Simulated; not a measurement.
A: GeSe (rock salt), a = 5.561 Å, b = 5.561 Å, c = 5.561 Å, α = 90.00°, β = 90.00°, γ = 90.00°
B: MgS (rock salt), a = 5.1821 Å, b = 5.1821 Å, c = 5.1821 Å, α = 90.00°, β = 90.00°, γ = 90.00°
C: Zr3N4 (space group Fd-3m), a = b = c = 9.0830 Å, α = β = γ = 90.00°

Scan: energy against volume (even scaling of the relaxed cell, symmetry kept). One method and one kind of scan serve all of them; meshes and ranges differ. All were relaxed with their symmetry unable to fall. The relaxation of MgS began in P3_121 and ended in this group. This structure of GeSe comes from the Materials Project and wasn't matched to a measured cell, so whether it has been observed is unchecked; the measured ambient cells at hand have space group No. 62. This structure of Zr3N4 comes from the Materials Project and wasn't matched to a measured cell, so whether it has been observed is unchecked; the measured ambient cells at hand have space group No. 220. Zr3N4 is run without spin polarisation.

Question: Put the candidates in order of bulk modulus (fitted), highest first, for PBEsol (plane waves to 420 eV, PAW, scalar-relativistic).

Answer: C (217 GPa), B (78.1 GPa), A (66.4 GPa)

(A scan under strain: stresses follow from slopes of the energy per volume, elastic moduli from its curvatures.)
